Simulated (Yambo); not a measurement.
Yambo run on a free-standing WTe$_{2}$ monolayer (symmetry P-6m2, slab cell 16.6 Å high). The wavefunctions are PBE (stringent potentials; Quantum ESPRESSO, PseudoDojo norm-conserving, 107 Ry, no spin-orbit coupling) ones on a 6×6×1 mesh (31 occupied bands); a = b = 3.4962 Å, c = 16.6000 Å, α = β = 90.00°, γ = 120.00°.

Yambo input:

```
rim_cut
gw0
dyson
el_el_corr
HF_and_locXC
ppa
em1d
rim_w
RandQpts= 1000000
RandGvec= 2 Ry
CUTGeo= "slab z"
EXXRLvcs= 106.6 Ry
VXCRLvcs= 426.4 Ry
Chimod= "HARTREE"
% BndsRnXp
 10 | 137 |
%
NGsBlkXp= 5 Ry
% LongDrXp
 1.0 | 1.0 | 0.0 |
%
RandGvecW= 1000 mRy
PPAPntXp= 27.2114 eV
% GbndRnge
 1 | 137 |
%
GTermKind= "BG"
DysSolver= "n"
ExtendOut
% QPkrange
 7 | 7 | 31 | 32 |
%
```

k points by index: 7 = K.

Resulting energies as the program prints them:

```
#    K-point    Band    Eo [eV]    E [eV]    E-Eo [eV]    Vxc [eV]    Vnlxc [eV]    Sc|Eo [eV]    Sc|E [eV]    dSc/dw|Eo [eV]    Re(Z)    Im(Z)
#
    7    31    0.000000    0.037440    0.037440    -14.62557    -14.72531    0.150463    0.137178    -9.709290    0.737003    -0.003816
    7    32    1.204788    1.861625    0.656837    -15.67832    -11.47662    -3.304122    -3.544861    -9.967343    0.731886    -0.003941
```
(The two width columns are left out.) Convergence of these settings isn't established.

Geometry relaxed with PBEsol.

This is a model layer cut from the bulk structure; whether it is stable on its own was not checked.
